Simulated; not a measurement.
Ge$_{3}$N$_{4}$:
```cif
data_Ge6N8
_chemical_formula_sum 'Ge6 N8'
_space_group_name_H-M_alt 'P 1'
_space_group_IT_number 1
_cell_length_a 5.80920
_cell_length_b 5.80920
_cell_length_c 5.80920
_cell_angle_alpha 60.000
_cell_angle_beta 60.000
_cell_angle_gamma 60.000
loop_
_space_group_symop_operation_xyz
  'x, y, z'
loop_
_atom_site_label
_atom_site_type_symbol
_atom_site_fract_x
_atom_site_fract_y
_atom_site_fract_z
_atom_site_occupancy
Ge1 Ge 0.62500 0.62500 0.62500 1
Ge2 Ge 0.12500 0.62500 0.62500 1
Ge3 Ge 0.62500 0.12500 0.62500 1
Ge4 Ge 0.62500 0.62500 0.12500 1
Ge5 Ge 0.25000 0.25000 0.25000 1
Ge6 Ge 0.00000 0.00000 0.00000 1
N1 N 0.86690 0.86690 0.86690 1
N2 N 0.39930 0.86690 0.86690 1
N3 N 0.86690 0.39930 0.86690 1
N4 N 0.86690 0.86690 0.39930 1
N5 N 0.38310 0.38310 0.38310 1
N6 N 0.85070 0.38310 0.38310 1
N7 N 0.38310 0.85070 0.38310 1
N8 N 0.38310 0.38310 0.85070 1
```

Relaxed with r²SCAN.

**Question.** Tabulate the valence density and the electron localisation function along the shortest Ge–Ge contact (2.90 Å), plane-wave PAW r²SCAN.

**Answer.** 

| distance from Ge (Å) | density (e/Å³) | ELF |
|---|---|---|
| 0.29 | 21.94 | 0.01 |
| 0.44 | 7.54 | 0.04 |
| 0.58 | 2.38 | 0.14 |
| 0.73 | 0.95 | 0.22 |
| 0.87 | 0.51 | 0.22 |
| 1.02 | 0.36 | 0.19 |
| 1.16 | 0.29 | 0.16 |
| 1.31 | 0.26 | 0.13 |
| 1.45 | 0.25 | 0.12 |
| 1.60 | 0.26 | 0.13 |
| 1.74 | 0.29 | 0.16 |
| 1.89 | 0.36 | 0.19 |
| 2.03 | 0.51 | 0.22 |
| 2.18 | 0.96 | 0.22 |
| 2.32 | 2.38 | 0.13 |
| 2.47 | 7.55 | 0.04 |
| 2.61 | 21.91 | 0.01 |

The density is the valence pseudo-density with augmentation charge, so density and ELF within about 1 Å of a nucleus are not all-electron values.

Space group Fd-3m. The cell was relaxed with r²SCAN under the symmetry of its start.

Potentials: the later of the program's two PAW sets.
